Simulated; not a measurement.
Relaxed-ion elastic tensor of Sb$_{2}$Au (fluorite or antifluorite type, Fm-3m) in GPa (Voigt order), r²SCAN (plane waves, PAW); density 9.15 g/cm³, 26.63 Å³ per atom.

|  | 1 | 2 | 3 | 4 | 5 | 6 |
|---|---|---|---|---|---|---|
| 1 | 89.9 | 72.5 | 72.5 | 0.0 | 0.0 | 0.0 |
| 2 | 72.5 | 89.9 | 72.5 | 0.0 | 0.0 | 0.0 |
| 3 | 72.5 | 72.5 | 89.9 | 0.0 | 0.0 | 0.0 |
| 4 | 0.0 | 0.0 | 0.0 | -11.1 | 0.0 | 0.0 |
| 5 | 0.0 | 0.0 | 0.0 | 0.0 | -11.1 | 0.0 |
| 6 | 0.0 | 0.0 | 0.0 | 0.0 | 0.0 | -11.1 |

### Question
Is the crystal mechanically stable?

### Answer
No: the smallest eigenvalue of C is -11.1 GPa.

The workflow started from an entry of the Crystallography Open Database (COD), which files this formula under 2 space groups. AuSb$_{2}$ is known in the pyrite structure, so this fluorite-type cell is best read as hypothetical. The cell was relaxed with r²SCAN under the symmetry of its start. At this level the phase is mechanically unstable. As this level gives no gap, shear constants depend on the k-mesh and smearing (Fermi–Dirac, 0.1 eV here). Spin–orbit coupling is left out wherever it is not named.

Potentials: the later of the program's two PAW sets.
